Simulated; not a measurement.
**CaIn₂As₂ — 75As NMR of the central transition**

Cell: a COD entry whose atoms were relaxed with PBE, the cell held.

```cif
data_CaIn2As2
_symmetry_space_group_name_H-M 'P6_3/mmc'
_symmetry_Int_Tables_number 194
_cell_length_a 4.1482
_cell_length_b 4.1482
_cell_length_c 17.7260
_cell_angle_alpha 90.000
_cell_angle_beta 90.000
_cell_angle_gamma 120.000
loop_
_atom_site_label
_atom_site_type_symbol
_atom_site_symmetry_multiplicity
_atom_site_Wyckoff_symbol
_atom_site_fract_x
_atom_site_fract_y
_atom_site_fract_z
Ca Ca 2 a 0.0000 0.0000 0.0000
In In 4 f 0.3333 0.6667 0.1713
As As 4 f 0.3333 0.6667 0.6013
```

One atom of each set is listed.

All values are calculated (DFT, r2SCAN, plane waves and PAW, scalar-relativistic, 500 eV cutoff, Γ-centred 9×9×2 k-points, Fermi–Dirac smearing 0.05 eV), not measured.

75As has I = 3/2 and Q = 311.0 mb (Pyykkö 2018); at 14.1 T its Larmor frequency is ν₀ = 103.1 MHz. Only the quadrupole interaction is simulated: positions count from each site's isotropic chemical shift, and shift anisotropy, dipolar and J coupling are left out.

Simulated pattern of one As site (static powder, Gaussian broadening 60 kHz):

```
offset (kHz)  height
     -1079.8       1
     -1004.8      84
      -929.8     100
      -854.8      63
      -779.8      51
      -704.8      44
      -629.8      40
      -554.8      38
      -479.8      36
      -404.8      35
      -329.8      33
      -254.8      33
      -179.8      32
      -104.7      32
       -29.7      31
        45.3      26
       120.3      27
       195.3      29
       270.3      31
       345.3      36
       420.3      44
       495.3      71
       570.3      59
       645.3       1
```

Question: Which |C_Q| and η does the pattern imply?

Answer: The pattern spans 1552 kHz before broadening and its centre of gravity is at -298 kHz, which fixes P_Q; the places of the horns and steps fix η. That gives P_Q = 35.1 MHz, |C_Q| = 35.1 MHz and η = 0.00. The sign of C_Q can't be read from the pattern.

An axis of threefold or higher order runs through As, so V_zz lies along it and η is zero.

With ν_Q/ν₀ up to 0.17, terms beyond second order are no longer negligible.

Without spin–orbit coupling (the program notes it for In) the gradients can shift by some per cent, and by up to a factor of two, as the program warns. With a gap of 0.5 eV on this mesh, the gradients can still move by some per cent as the k-mesh gets denser.

Time and hardware: the run behind this (10 atoms in its input) needed 95 s (wall time) on one thread of Arm Neoverse V1. Launch command: `dft run input.yaml --threads 1 --pin off --max-ram 3072MiB --backend cpu --events-out ev --progress --plain --runs-dir out`. The host was shared, and the program was a development build.
